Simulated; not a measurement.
## Does relaxation matter for the field gradients of Bi2S3?

Start: a structure deposited in the COD (listed for 5.9 GPa).

Space group Pnma (No. 62); a = 10.7580, b = 3.8833, c = 10.6500 Å.

```csv
site,Wyckoff,site symmetry,x,y,z
Bi1,4c,.m.,0.9996,0.2500,0.6744
Bi5,4c,.m.,0.3292,0.2500,0.4668
S9,4c,.m.,0.0523,0.2500,0.1297
S13,4c,.m.,0.3754,0.2500,0.0599
S17,4c,.m.,0.2207,0.2500,0.7983
```

One atom of each set is listed.

Method: Kohn–Sham DFT, PBE, plane waves and PAW, scalar-relativistic, 420 eV cutoff, Γ-centred 3×7×3 k-points, Fermi–Dirac smearing 0.02 eV.

The largest force at the start is 0.33 eV/Å. Relaxing the ions at fixed cell moves them by 0.078 Å at most (atom 5, Bi) and 0.046 Å rms.

```tsv
site	moved (Å)	first shell before	first shell after	V_zz before (10²¹ V/m²)	η before
Bi1	0.057	7 S at 2.66–3.01 Å	7 S at 2.70–2.94 Å	-1.29	0.59
Bi5	0.078	7 S at 2.61–3.10 Å	7 S at 2.67–3.04 Å	-15.19	0.07
S9	0.016	5 Bi at 2.61–2.90 Å	5 Bi at 2.67–2.89 Å	-2.90	0.78
S13	0.017	5 Bi at 2.66–3.10 Å	5 Bi at 2.70–3.04 Å	-6.49	0.04
S17	0.023	4 Bi at 2.70–3.01 Å	4 Bi at 2.73–2.94 Å	1.35	0.75
```

**Question.** How do the gradients change?

**Answer.** 

```
site  V_zz after  η after  change of V_zz
 Bi1       -2.17     0.01               –
 Bi5      -10.45     0.18           +4.74
  S9       -1.97     0.36           +0.93
 S13       -5.96     0.14           +0.53
 S17        0.96     0.22           -0.39
```

The largest change of V_zz along a kept axis is on Bi5, from -15.19 to -10.45. In per cent, |V_zz| changes by -31 on Bi, -32 to -8 on S (all sites that start above 0.5, bar those whose gradient vanishes or changes sign or whose main axis turns by over 40°). Where |V_zz| stays above 0.1 and the axes keep their order, η moves most on S17, from 0.75 to 0.22. On Bi1 the largest principal value lies along another axis in the second run, so the two V_zz can't be compared directly.

Spin–orbit coupling is left out, which by the program's warning shifts gradients at and beside heavy atoms such as Bi by some per cent, and by up to a factor of two.
Before: At this cell the PBE pressure is 9 GPa, so with PBE the cell would grow if it were relaxed.
After: At this cell the PBE pressure is 8 GPa, so with PBE the cell would grow if it were relaxed.

Timing: of two timed runs behind this (inputs of 20 atoms), the shorter took 67 s of wall time and the longer 3.1 min, on 2 threads of Intel Xeon at 2.5 GHz (Skylake/Cascade Lake). Launch command: `dft run input.yaml --threads 2 --pin off --max-ram 5120MiB --backend cpu --events-out ev --progress --plain --runs-dir out`. The hosts were shared with other jobs. The program was a development build.
